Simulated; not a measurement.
Ni:
```
Ni
1.0
    2.44546     0.00000     0.00000
   -1.22273     2.11783     0.00000
    0.00000     0.00000     4.07738
Ni
2
Direct
  0.33333   0.66667   0.25000
  0.66667   0.33333   0.75000
```
The run started spin-polarised and ended ferromagnetic.

Relaxed with r²SCAN. Special points in fractions of this cell's reciprocal vectors: Γ (0.000, 0.000, 0.000); M (0.500, 0.000, 0.000); K (0.333, 0.333, 0.000); A (0.000, 0.000, 0.500); L (0.500, 0.000, 0.500); H (0.333, 0.333, 0.500).

### Question
List the band energies nearest the Fermi level at these points for plane-wave PAW r²SCAN.

### Answer
In eV from the Fermi level; about four levels below and three above (degenerate sets whole), none deeper than 8.9 eV; … stands for higher levels left out; points with the same levels are listed once.

| k | below | above |
|---|---|---|
| Γ ↑ | -1.94 -1.94 -1.00 -1.00 -0.75 | … |
| M ↑ | -2.64 -1.03 -0.91 -0.83 | 0.95 3.06 … |
| K ↑ | -2.33 -1.41 -1.41 -1.09 | 4.44 … |
| A ↑ | -1.32 -1.32 -1.32 -1.32 | … |
| L ↑ | -1.45 -1.45 -0.96 -0.96 | 1.37 1.37 … |
| H ↑ | -2.16 -2.16 -1.14 -1.14 | 5.70 5.70 … |
| Γ ↓ | -1.16 -1.16 -0.93 -0.16 -0.16 | … |
| M ↓ | -2.27 -2.09 -2.00 -1.28 | 0.02 0.31 0.44 |
| K ↓ | -2.33 -2.33 -1.21 -0.26 | 0.14 0.14 4.88 |
| A ↓ | -0.43 -0.43 -0.43 -0.43 | … |
| L ↓ | -1.09 -1.09 -0.30 -0.30 | 0.39 0.39 1.53 1.53 |
| H ↓ | -2.47 -2.47 -1.17 -1.17 | 0.32 0.32 5.98 5.98 |

Space group P6_3/mmc (hcp (Mg type)). The first step of the workflow began from a Materials Project structure, measured or hypothetical; the Crystallography Open Database files this formula in space group No. 194, but the cells were not matched. It is not the phase usual at ambient conditions (space group No. 225). The cell was relaxed with r²SCAN under the symmetry of its start; its stability against distortions is not shown here. Spin order of the final state: ferromagnetic, chosen from 5 collinear starts compared on coarse meshes (ties went to the first, and starts can fall back to one state), not a proven ground state. Other orbital occupations within this spin state were not tried. For itinerant 3d metals, meta-GGAs of the SCAN family and hybrids are commonly reported to give too large moments.

Potentials: the earlier of the program's two PAW sets. The files were generated under PBE; for other functionals the program regenerates the frozen cores, and for LDA and PBEsol the local potential too.
